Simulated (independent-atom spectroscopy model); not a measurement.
# X-ray reflectivity of ZnSe / LiF / SnO₂ / TiSi₂ / Si

Simulated: specular X-ray reflectivity by Parratt recursion with Névot-Croce roughness and Henke factors; no beam divergence or background; θ is the grazing angle of incidence, not 2θ. Photon energy 8047.8 eV; layers from the top.

```tsv
layer	density (g/cm³)	thickness (nm)	roughness of its top (nm)
ZnSe	4.82	25	0.33
LiF	2.44	32.8	0.87
SnO₂	6.13	32.3	0.33
TiSi₂	3.96	22	0.21
Si	2.33	substrate	0.92
```

| θ (°) | log₁₀ R |
| --- | --- |
| 0.06 | -0.01 |
| 0.07 | -0.01 |
| 0.08 | -0.01 |
| 0.09 | -0.01 |
| 0.1 | -0.01 |
| 0.11 | -0.01 |
| 0.12 | -0.01 |
| 0.13 | -0.01 |
| 0.14 | -0.01 |
| 0.15 | -0.02 |
| 0.16 | -0.02 |
| 0.17 | -0.02 |
| 0.18 | -0.02 |
| 0.19 | -0.02 |
| 0.2 | -0.02 |
| 0.21 | -0.03 |
| 0.22 | -0.03 |
| 0.23 | -0.03 |
| 0.24 | -0.05 |
| 0.25 | -0.04 |
| 0.26 | -0.05 |
| 0.27 | -0.06 |
| 0.28 | -0.12 |
| 0.29 | -0.17 |
| 0.3 | -0.11 |
| 0.31 | -0.17 |
| 0.32 | -0.39 |
| 0.33 | -1.64 |
| 0.34 | -0.58 |
| 0.35 | -0.65 |
| 0.36 | -1.23 |
| 0.37 | -2.90 |
| 0.38 | -1.09 |
| 0.39 | -0.72 |
| 0.4 | -0.72 |
| 0.41 | -0.91 |
| 0.42 | -1.37 |
| 0.43 | -2.52 |
| 0.44 | -2.26 |
| 0.45 | -1.81 |
| 0.46 | -1.48 |
| 0.47 | -1.44 |
| 0.48 | -1.93 |
| 0.49 | -2.72 |
| 0.5 | -1.67 |
| 0.51 | -1.49 |
| 0.52 | -1.53 |
| 0.53 | -1.53 |
| 0.54 | -1.58 |
| 0.55 | -1.91 |

The reflectivity stays below one half from 0.32° on. Away from its ends the grid shows 5 minima deeper than 0.02 in log₁₀ R, and log₁₀ R is -1.9 at 0.55°. Above the critical angle this step would barely resolve the fastest fringes.
